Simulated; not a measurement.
VP$_{4}$Si$_{2}$:
```xyz
7
Lattice="3.4881 0.0000 0.0000 -1.7441 3.0208 0.0000 0.0000 0.0000 45.0000" Properties=species:S:1:pos:R:3 pbc="T T F"
P      0.0000     2.0139    17.8738
Si     1.7441     1.0069    18.8932
P      1.7441     1.0069    21.1406
V      0.0000     0.0000    22.5000
P      1.7441     1.0069    23.8594
Si     1.7441     1.0069    26.1068
P      0.0000     2.0139    27.1262
```
The run is spin-polarised; directions of the spins, atom by atom: 0 0 0 ↑ 0 0 0.
The layer is periodic in x and y and isolated along z.

Relaxed with PBE.

Problem. All from PBE (plane waves, PAW), unless another level is named. Give the electronic character.

Solution. metallic.

Problem. What about the work function?

Solution. 5.31 eV.

Space group P-6m2 (MA2Z4 (prismatic core, outer Z over the empty site)-type). The layer was typed in or built on a layer type; whether it exists free-standing was not checked. The cell was relaxed with PBE under the symmetry of its start; its stability against distortions is not shown here. Magnetic state: ferromagnetic, chosen from 2 collinear starts compared on coarse meshes (ties went to the first, and starts can fall back to one state), not a proven ground state. A small band overlap can be real or an error of a semilocal functional.

Potentials: the later of the program's two PAW sets.
